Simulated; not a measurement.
## Data sheet: MoPd (DFT)

MoPd:
```cif
data_MoPd
_chemical_formula_sum 'Pd1 Mo1'
_space_group_name_H-M_alt 'P 1'
_space_group_IT_number 1
_cell_length_a 3.13983
_cell_length_b 3.13983
_cell_length_c 3.13983
_cell_angle_alpha 90.000
_cell_angle_beta 90.000
_cell_angle_gamma 90.000
loop_
_space_group_symop_operation_xyz
  'x, y, z'
loop_
_atom_site_label
_atom_site_type_symbol
_atom_site_fract_x
_atom_site_fract_y
_atom_site_fract_z
_atom_site_occupancy
Pd1 Pd 0.00000 0.00000 0.00000 1
Mo1 Mo 0.50000 0.50000 0.50000 1
```

Space group Pm-3m (No. 221), CsCl type; conventional cell a = b = c = 3.1398 Å, α = β = γ = 90.00°.

Method: the unnamed program at the r²SCAN level (PAW). The cell and atoms are relaxed at this level. Other levels are named where they apply.

### Cell and energy

```json
{
 "volume_per_atom": "15.48 Å³",
 "density": "10.86 g/cm³",
 "Formation energy from the elements (no fitted shifts)": "0.54 eV/atom"
}
```

### Electronic structure

```json
{
  "electronic_character": "metallic (no gap)",
  "Density of states at the Fermi level": "1.5 states/eV per atom (mean over ±0.08 eV)",
  "Gap with spin–orbit coupling": "none (metallic)"
}
```

### Mechanics

```json
{
 "Bulk modulus (Birch–Murnaghan fit)": "2290 kbar",
 "Pressure derivative B′": "4.7",
 "Elastic constants (relaxed ions, GPa)": "C11 = 66.6, C12 = 311, C44 = 95.8",
 "mechanical_stability": "unstable (C has a negative eigenvalue)"
}
```

### Charges

```json
{
  "bader_charges": "Pd -0.72, Mo +0.72 e"
}
```

The start of the workflow was typed in or built on a structure type; neither database checked (COD, Materials Project) lists it. It is a hypothetical cell. The r²SCAN relaxation kept the symmetry of its start. The run is not spin-polarised. Its formation energy is positive at this level, so it is unstable against the elements. With C11 below C12 it is also mechanically unstable, so it is not metastable either: only the imposed cubic symmetry holds it. As this level gives no gap, shear constants depend on the k-mesh and smearing (Fermi–Dirac, 0.1 eV here). The references are the lowest solids computed at this level, not always the standard phases. Scalar-relativistic: spin–orbit coupling is off unless named, which matters more the heavier the elements.

Potentials: the earlier of the program's two PAW sets. The files were generated under PBE; for other functionals the program regenerates the frozen cores, and for LDA and PBEsol the local potential too.
